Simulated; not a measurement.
**Y started on a Pb site and a Te vacancy, 5.58 Å apart on the ideal sites in rocksalt PbTe, 63 atoms, charge +1**

All numbers below come from an electronic-structure code, DFT, PBEsol, PAW, plane waves.

Command:

```sh
dft run in.yaml --threads 4 --pin off --max-ram 42750MiB --runs-dir r --events-out ev --progress --plain --backend cuda --devices 0, --max-vram 37GiB
```

The input less its lattice and atoms:

```yaml
crystal:
  symmetry: { detect: false }
kpoints:
  mp_grid: { grid: [1, 1, 1], shift: [0.25, 0.25, 0.25] }
hamiltonian:
  xc: pbesol
total_charge: 1
scf:
  occupations: { method: fermi_dirac, width: 0.01 }
relax:
  f_tol: 0.03
  max_steps: 80
  escape_saddle: false
  adjacent_minimum: "off"
output:
  forces: true
  eigenvalues: true
  populations: true
  charged_corrections: { epsilon: 400 }
  write_density: true
  write_potential: true
  elf: true
  volumetric_format: npy
```

Start:

```
Te Pb Y
1.0
    12.88000    0.00000    0.00000
     0.00000   12.88000    0.00000
     0.00000    0.00000   12.88000
Te Pb Y
31 31 1
Direct
  0.25101 0.00072 0.00207
  0.25050 0.00234 0.50243
  0.24925 0.50256 0.99637
  0.25057 0.50075 0.49934
  0.74774 0.99659 0.00057
  0.75043 0.99883 0.49771
  0.74928 0.50338 0.99995
  0.74992 0.49932 0.49941
  0.00170 0.24685 0.99832
  0.00013 0.25068 0.49989
  0.99693 0.74720 0.00059
  0.99986 0.75061 0.50306
  0.49904 0.25124 0.99862
  0.49951 0.24971 0.50009
  0.50087 0.74938 0.99963
  0.50110 0.75044 0.50074
  0.99871 0.00186 0.25110
  0.99904 0.00009 0.75030
  0.99882 0.49909 0.24706
  0.00089 0.49967 0.75124
  0.49859 0.99639 0.25032
  0.49726 0.99924 0.74950
  0.49722 0.50061 0.25149
  0.49959 0.49989 0.74866
  0.25178 0.24841 0.75107
  0.25079 0.74958 0.24976
  0.24967 0.75064 0.75069
  0.74989 0.24974 0.25087
  0.74832 0.25002 0.74913
  0.74937 0.75201 0.24835
  0.75246 0.75196 0.74942
  0.00230 0.00220 0.00010
  0.00091 0.00166 0.49941
  0.99777 0.50252 0.00050
  0.00006 0.49661 0.50285
  0.49969 0.99787 0.00129
  0.50107 0.00085 0.50117
  0.50076 0.50056 0.99890
  0.25123 0.25060 0.00035
  0.24777 0.24990 0.49744
  0.25039 0.75016 0.00109
  0.24897 0.75049 0.50110
  0.74918 0.24890 0.99951
  0.74885 0.25246 0.49978
  0.74943 0.75218 0.00183
  0.74714 0.75058 0.49910
  0.25011 0.00283 0.24997
  0.25142 0.00046 0.75046
  0.25230 0.49770 0.24913
  0.24841 0.49861 0.75096
  0.74770 0.99880 0.24947
  0.74956 0.99816 0.75266
  0.75150 0.49759 0.25011
  0.74831 0.50095 0.74836
  0.00176 0.24834 0.25170
  0.00136 0.25053 0.74924
  0.99875 0.75128 0.24803
  0.99955 0.75154 0.74838
  0.49881 0.24936 0.24971
  0.49964 0.24790 0.75017
  0.50060 0.74898 0.24996
  0.49911 0.75035 0.75018
  0.50226 0.50055 0.50358
```

Steps:

```
 step  energy less the first (eV)  largest force component (eV/Å)
start                       0.000                           0.667
    1                      -0.298                           0.404
    2                      -0.399                           0.042
    3                      -0.408                           0.031
    4                      -0.415                           0.046
    5                      -0.424                           0.061
    6                      -0.428                           0.066
    7                      -0.444                           0.053
    8                      -0.451                           0.027
    9                      -0.451                           0.026
```

A structure on the way, about -0.42 eV from the start:

```
Te Pb Y
1.0
    12.88000    0.00000    0.00000
     0.00000   12.88000    0.00000
     0.00000    0.00000   12.88000
Te Pb Y
31 31 1
Direct
  0.24644 0.99504 0.99538
  0.25036 0.00408 0.49399
  0.25033 0.49395 0.00451
  0.25999 0.50335 0.50385
  0.74605 0.99879 0.99924
  0.74870 0.00064 0.49912
  0.74873 0.49893 0.00089
  0.74217 0.50065 0.50086
  0.99488 0.24667 0.99578
  0.00389 0.25043 0.49439
  0.99863 0.74632 0.99908
  0.00023 0.74877 0.49906
  0.49377 0.25054 0.00449
  0.50320 0.26029 0.50384
  0.49870 0.74886 0.00083
  0.50028 0.74247 0.50080
  0.99520 0.99541 0.24693
  0.99878 0.99890 0.74653
  0.00421 0.49398 0.25091
  0.00026 0.49887 0.74934
  0.49388 0.00441 0.25081
  0.49862 0.00056 0.74916
  0.50343 0.50373 0.26068
  0.50023 0.50060 0.74290
  0.24980 0.25001 0.75109
  0.24996 0.75307 0.25007
  0.24976 0.74975 0.74981
  0.75286 0.25020 0.25023
  0.74943 0.25009 0.74989
  0.74964 0.74995 0.25020
  0.74977 0.75009 0.75022
  0.99521 0.99490 0.99640
  0.99948 0.00009 0.49807
  0.99992 0.49643 0.99975
  0.00036 0.50043 0.50006
  0.49705 0.00021 0.99981
  0.49974 0.00069 0.50019
  0.49995 0.50039 0.00124
  0.24054 0.24080 0.01177
  0.25490 0.25512 0.49739
  0.24837 0.74575 0.00046
  0.25078 0.75554 0.49957
  0.74530 0.24871 0.00109
  0.75548 0.25006 0.49977
  0.74911 0.74936 0.00084
  0.75278 0.75210 0.50043
  0.24036 0.01627 0.24144
  0.24810 0.00078 0.74603
  0.25398 0.50130 0.25511
  0.25082 0.49980 0.75537
  0.74550 0.00137 0.24862
  0.74898 0.00148 0.74940
  0.75466 0.50057 0.25099
  0.75267 0.50062 0.75311
  0.01675 0.24086 0.24106
  0.00040 0.24845 0.74555
  0.00069 0.74561 0.24957
  0.00103 0.74926 0.75068
  0.50137 0.25468 0.25536
  0.49936 0.25078 0.75552
  0.49970 0.75573 0.25066
  0.50057 0.75258 0.75293
  0.50082 0.50115 0.50116
```

End:

```xyz
63
Lattice="12.8800 0.0000 0.0000 0.0000 12.8800 0.0000 0.0000 0.0000 12.8800" Properties=species:S:1:pos:R:3 pbc="T T T"
Te    3.1774   12.8367   12.8402
Te    3.2217    0.0330    6.3678
Te    3.2202    6.3690    0.0344
Te    3.3528    6.4666    6.4674
Te    9.6143   12.8687   12.8706
Te    9.6409    0.0017    6.4299
Te    9.6389    6.4267    0.0048
Te    9.5583    6.4448    6.4490
Te   12.8345    3.1805   12.8417
Te    0.0296    3.2233    6.3676
Te   12.8649    9.6170   12.8704
Te   12.8771    9.6420    6.4296
Te    6.3661    3.2241    0.0350
Te    6.4628    3.3526    6.4690
Te    6.4232    9.6435    0.0038
Te    6.4412    9.5581    6.4481
Te   12.8376   12.8403    3.1864
Te   12.8658   12.8689    9.6223
Te    0.0287    6.3669    3.2265
Te    0.0001    6.4271    9.6452
Te    6.3627    0.0332    3.2265
Te    6.4246    0.0030    9.6459
Te    6.4614    6.4652    3.3568
Te    6.4436    6.4457    9.5621
Te    3.2303    3.2335    9.6626
Te    3.2296    9.6734    3.2356
Te    3.2215    9.6662    9.6685
Te    9.6679    3.2345    3.2345
Te    9.6641    3.2227    9.6683
Te    9.6635    9.6670    3.2254
Te    9.6612    9.6631    9.6662
Pb   12.8103   12.8131   12.8179
Pb   12.8689   12.8696    6.4037
Pb   12.8659    6.4000   12.8726
Pb    0.0186    6.4294    6.4310
Pb    6.3979   12.8700   12.8733
Pb    6.4276    0.0193    6.4316
Pb    6.4259    6.4296    0.0214
Pb    3.0853    3.0857    0.3030
Pb    3.2363    3.2414    6.5361
Pb    3.1940    9.5988    0.0222
Pb    3.2159    9.7083    6.4524
Pb    9.5971    3.1973    0.0221
Pb    9.7035    3.2213    6.4515
Pb    9.6476    9.6502    0.0197
Pb    9.6731    9.6790    6.4542
Pb    3.0821    0.3515    3.0825
Pb    3.1973    0.0200    9.5957
Pb    3.2339    6.5530    3.2409
Pb    3.2193    6.4545    9.7077
Pb    9.5956    0.0223    3.2003
Pb    9.6496    0.0164    9.6533
Pb    9.7023    6.4530    3.2258
Pb    9.6769    6.4521    9.6819
Pb    0.3494    3.0847    3.0866
Pb    0.0175    3.1994    9.5986
Pb    0.0194    9.5988    3.1985
Pb    0.0153    9.6519    9.6514
Pb    6.5497    3.2396    3.2423
Pb    6.4520    3.2227    9.7081
Pb    6.4495    9.7067    3.2244
Pb    6.4508    9.6809    9.6816
Y     6.4562    6.4566    6.4602
```

The calculation finished and met its thresholds.

Time: 23 s of wall time on one NVIDIA H100 with 4 processor threads, on a host shared with other runs; peak host memory 1.9 GiB.

Question: How much energy did the relaxation gain, and which atom moved most?

Answer: 0.45 eV in 9 steps, from a start with small random displacements; atom 55 (Pb) moved 0.38 Å, the median atom 0.06 Å (drift of the whole cell removed).

The one k point has no symmetry partners, which can distort the end along one axis.
